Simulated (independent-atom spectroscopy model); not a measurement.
Line intensities are computed for a thin foil, without absorption or detector efficiency. Only a fixed set of main lines is modelled (Kα, Kβ; from Sc Lℓ, Lη, Lα, Lβ1-4,6,15, Lγ1-3; from Gd Mα and Mβ, which are rough), and Siegbahn partners within 80 eV are merged at their weighted mean. Lines under 0.5 % are left out. Conditions: 200 keV beam, spectrum up to 10 keV.

Q: Every element of the compound shows at least one peak. Which elements are present, and in what ratio?

| energy (keV) | relative intensity |
| --- | --- |
| 0.183 | 43.3 |
| 0.500 | 8.1 |
| 0.510 | 2.4 |
| 0.572 | 51.1 |
| 0.581 | 16.0 |
| 0.652 | 3.6 |
| 5.412 | 100.0 |
| 5.947 | 12.9 |

In this model the signal per atom, relative to the largest, is 0.289 for the peak at 0.183, 1.00 for the peak at 5.412.

A: Cr₂B₃. Assignments: 0.183 B Kα1,2, 0.500 Cr Lℓ, 0.510 Cr Lη, 0.572 Cr Lα1,2, 0.581 Cr Lβ1, 0.652 Cr Lβ3,4, 5.412 Cr Kα1,2, 5.947 Cr Kβ1,3. Intensity over signal per atom gives B 43.3/0.289 ≈ 150, Cr 100.0/1.00 ≈ 100, in the ratio 3 : 2.
